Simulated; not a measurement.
A relaxation computed with an electronic-structure code, from input to last step.

```yaml
crystal:
  lattice:
    - [2.0605577352, -2.7032703919, 0.0]
    - [2.0605577352, 2.7032703919, 0.0]
    - [0.0, 0.0, 5.4036162809]
  atoms:
    - { symbol: Sb, position: [0.5, 0.5, 0.5] }
    - { symbol: Pb, position: [0.0, 0.0, 0.0] }
basis:
  ecutwfc: 420
kpoints:
  mp_grid: { grid: [12, 12, 8] }
hamiltonian:
  xc: pbe
  dispersion: d3bj
scf:
  occupations: { method: gaussian, width: 0.1 }
output:
  forces: true
  stress: true
  eigenvalues: true
relax:
  adjacent_minimum: "off"
  f_tol: 0.01
  max_steps: 30
  cell: { stress_tol: 0.1, fix: [volume] }
```

```bash
dft run input.yaml --threads 1 --pin off --max-ram 2560MiB --backend cpu --events-out ev --progress --plain --runs-dir out
```

Level of theory: DFT PBE+D3(BJ), scalar-relativistic, plane waves, PAW.

The volume is held at 1.06 times that of the relaxed cell.

Of 4 frames 3 are shown, positions in Å and forces in eV/Å; the SCF threshold varies from step to step. Steps run on the plane waves of an earlier cell, with a Pulay correction in the pressure. The basis is chosen afresh for the last frame, the zero of the energies, and at times for earlier ones too; energy and pressure step there, also at an unchanged geometry.

```xyz
2
Lattice="2.0606 -2.7033 0.0000 2.0606 2.7033 0.0000 0.0000 0.0000 5.4036" Properties=species:S:1:pos:R:3:forces:R:3 pbc="T T T" step=1 free_energy_over_end_meV_per_atom=0.24 pressure_GPa=-2.66
Sb    2.0606    0.0000    2.7018    0.0000    0.0000    0.0000
Pb    0.0000    0.0000    0.0000    0.0000    0.0000    0.0000
2
Lattice="2.0659 -2.6991 0.0000 2.0659 2.6991 0.0000 0.0000 0.0000 5.3980" Properties=species:S:1:pos:R:3:forces:R:3 pbc="T T T" step=2 free_energy_over_end_meV_per_atom=0.13 pressure_GPa=-2.64
Sb    2.0659    0.0000    2.6990    0.0000    0.0000    0.0000
Pb    0.0000    0.0000    0.0000    0.0000    0.0000    0.0000
2
Lattice="2.0791 -2.6896 0.0000 2.0791 2.6896 0.0000 0.0000 0.0000 5.3826" Properties=species:S:1:pos:R:3:forces:R:3 pbc="T T T" step=4 free_energy_over_end_meV_per_atom=0.00 pressure_GPa=-2.61
Sb    2.0791    0.0000    2.6913    0.0000    0.0000    0.0000
Pb    0.0000    0.0000    0.0000    0.0000    0.0000    0.0000
```

Spin–orbit coupling is left out, which can shift energies with elements as heavy as these.

Time and hardware: the PBE+D3(BJ) fixed-volume relaxation behind this (2 atoms in its input) took 46 s of wall time on one thread (processor not recorded). The program was a development build.
